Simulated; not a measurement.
Method: DFT PBE, scalar-relativistic, plane waves, PAW. All cells share a 420 eV cutoff and Γ-centred k meshes spaced at most about 0.3 Å⁻¹ (about 0.25 or finer for metals, 2π included). No spin polarisation.

These are static total energies at zero pressure.

Two relaxed structures of AlSi₂Cl:

A.

```
Al Si Cl
1.0
     4.30276    0.00000    0.00000
    -2.15138    3.72630    0.00000
     0.00000    0.00000    4.99649
Al Si Cl
1 2 1
Direct
  0.66667 0.33333 0.50000
  0.00000 0.00000 0.74089
  0.00000 0.00000 0.25911
  0.33333 0.66667 0.00000
```

B.

```
Al Si Cl
1.0
     4.48531    0.00000    0.00000
    -2.24265    3.88439    0.00000
     0.00000    0.00000    5.12655
Al Si Cl
1 2 1
Direct
  0.00000 0.00000 0.50000
  0.33333 0.66667 0.50000
  0.66667 0.33333 0.50000
  0.00000 0.00000 0.00000
```

**Question.** Which would you expect to be lower, and how large is the difference?

**Answer.** B is lower, by 83 meV/atom. A has space group P-6m2 (No. 187), 20.0 Å³/atom and no gap on its mesh; B has space group P6/mmm (No. 191), 22.3 Å³/atom and no gap. Counting Al or Si atoms around Cl (for each partner element, those within 1.25 times its shortest distance or 1.15 times the sum of covalent radii, where it is the nearest in units of that sum or under 1.3; the shortest distance is added where it is long for a bond), A has Cl 6 from 2.8 Å and B has Cl 2. A holds Si–Si pairs (shortest 2.41 Å); in B the shortest Si–Si distance is 2.59 Å, near bonding range too. The lower one is the more open, so pressure narrows the difference. Even the lower one lies +0.24 eV/atom against the reference forms of the elements (uncorrected), so neither is stable at this level. Both come from invented guesses.

Cells relaxed within their symmetry can be saddle points.
